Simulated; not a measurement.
C in space group P6_3/mmc (No. 194; C on 4f, C on 4f, C on 4e) under volume change, DFT-PBEsol with PAW potentials, shape and atoms relaxed at each volume.

| V (Å³/atom) | E − E(relaxed) (meV/atom) | P (GPa) | gap on the k-mesh (eV) |
|---|---|---|---|
| 5.109 | 73.9 | 50.43 | 4.56 |
| 5.277 | 31.3 | 31.20 | 4.48 |
| 5.445 | ___ | ___ | ___ |
| 5.614 | 0.0 | 0.00 | 4.33 |
| 5.782 | 6.8 | -12.60 | 4.26 |
| 5.951 | ___ | ___ | ___ |
| 6.119 | 55.8 | -33.08 | 4.12 |

### Question
Fill in the missing entries.

### Answer

- 5.445, E − E(relaxed) (meV/atom): 7.4
- 5.445, P (GPa): 14.51
- 5.445, gap on the k-mesh (eV): 4.40
- 5.951, E − E(relaxed) (meV/atom): 25.9
- 5.951, P (GPa): -23.56
- 5.951, gap on the k-mesh (eV): 4.19

### Question
What does a third-order Birch–Murnaghan fit give for V₀, B₀ and B′?

### Answer
V₀ = 5.61 Å³/atom, B₀ = 450 GPa, B′ = 3.7.

### Question
How does the gap respond to pressure near equilibrium?

### Answer
dE_g/d ln V ≈ -2.4 eV, so dE_g/dP = −(dE_g/d ln V)/B₀ ≈ 5.4 meV/GPa (for the gap sampled on this mesh).

The first step of the workflow began from a Materials Project structure, measured or hypothetical. It is the 6H polytype of diamond, with every atom bonded to four others, and neither graphite nor lonsdaleite, which share this space group. Symmetry was held in the PBEsol relaxation; its stability against distortions is not shown here.

Potentials: the later of the program's two PAW sets.
